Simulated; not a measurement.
A starting guess for Pb:

```xyz
1
Lattice="0.0000 2.4750 2.4750 2.4750 0.0000 2.4750 2.4750 2.4750 0.0000" Properties=species:S:1:pos:R:3 pbc="T T T"
Pb     0.0000     0.0000     0.0000
```

Q: What pressure does PBE (plane waves, PAW) find here?

A: 2.3 GPa.

Q: Cell and atoms are relaxed under the start's symmetry. What changes?

A: The volume grows by 5.0 % and the energy changes by -10 meV/atom; space group Fm-3m. Structure at the end of this relaxation, on an 11×11×11 k-mesh:
```xyz
1
Lattice="0.0000 2.5159 2.5159 2.5159 0.0000 2.5159 2.5159 2.5159 0.0000" Properties=species:S:1:pos:R:3 pbc="T T T"
Pb     0.0000     0.0000     0.0000
```

The cell was relaxed with PBE under the symmetry of its start. Scalar-relativistic: spin–orbit coupling is off unless named, which matters more the heavier the elements.

Potentials: the earlier of the program's two PAW sets.
